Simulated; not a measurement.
**Question.** TaSi₂ in space group P6_422 (No. 181; Ta on 3c, Si on 6i) is relaxed with LDA (plane waves, PAW). What lattice parameters of the conventional cell result?

**Answer.** a = 4.732 Å, c = 6.518 Å.

**Question.** Give the free coordinates with the occupied sites.

**Answer.** In one choice of origin and axes:

```json
[
 {"atom": "Ta", "site": "3c", "symmetry": "222", "x": "0.5000", "y": "0.0000", "z": "0.0000"},
 {"atom": "Si", "site": "6i", "symmetry": "..2", "x": "0.1594", "y": "0.3188", "z": "0.0000"}
]
```

**Question.** Is it a metal or does it have a gap at this level?

**Answer.** No gap at this level.

The workflow started from an entry of the Crystallography Open Database (COD), which files this formula under 2 space groups. Its standing as an ambient phase is unchecked. Symmetry was held in the LDA relaxation; its stability against distortions is not shown here. No spin polarisation was allowed. Scalar-relativistic: spin–orbit coupling is off unless named, which matters more the heavier the elements.

Potentials: the later of the program's two PAW sets.
